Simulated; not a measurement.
# How far is this Si3Te from the hull?

The calculation used DFT PBE, scalar-relativistic, plane waves, PAW. All cells share a 420 eV cutoff and Γ-centred k meshes spaced at most about 0.3 Å⁻¹ (about 0.25 or finer for metals, 2π included). No spin polarisation.

The zero of energy is the elements' standard structures at the same level; no fitted shifts are applied.

Temperature and zero-point effects are left out. These runs have no spin–orbit coupling, which can matter for Te. The reference form of Te is held partly by dispersion forces, which this level lacks.

The competitors are the elements and 2 reference phases of this chemical system (from databases or known types: SiTe, SiTe2), relaxed at the same level; other known phases may be missing.

The candidate was reached from: SnPd3 type (P4/mmm).

```cif
data_structure
_symmetry_space_group_name_H-M 'P4/mmm'
_symmetry_Int_Tables_number 123
_cell_length_a 4.7499
_cell_length_b 4.7499
_cell_length_c 3.3272
_cell_angle_alpha 90.000
_cell_angle_beta 90.000
_cell_angle_gamma 90.000
_cell_volume 75.07
loop_
_atom_site_label
_atom_site_type_symbol
_atom_site_symmetry_multiplicity
_atom_site_Wyckoff_symbol
_atom_site_fract_x
_atom_site_fract_y
_atom_site_fract_z
_atom_site_occupancy
Si1 Si 2 e 0.00000 0.50000 0.50000 1
Si2 Si 1 c 0.50000 0.50000 0.00000 1
Te1 Te 1 a 0.00000 0.00000 0.00000 1
```

Task: Where does it stand against these competitors?

Result: Not stable. Its formation energy is 0.688 eV/atom. The lowest competing mixture at this composition is this:

```csv
phase,space group,source,share of atoms,ΔE_f (eV/atom)
Si,-,element,0.7500,-0.0007
Te,-,element,0.2500,0.000
```

The lowest database cell of Si (-0.0007) lies slightly below the reference, hence the non-zero entry.

The mixture lies at -0.001 eV/atom, and the candidate lies 0.69 eV/atom above it. The candidate matches no cell in the subsets of the Crystallography Open Database and the Materials Project at hand. A phase this far over the hull is unlikely to be made.
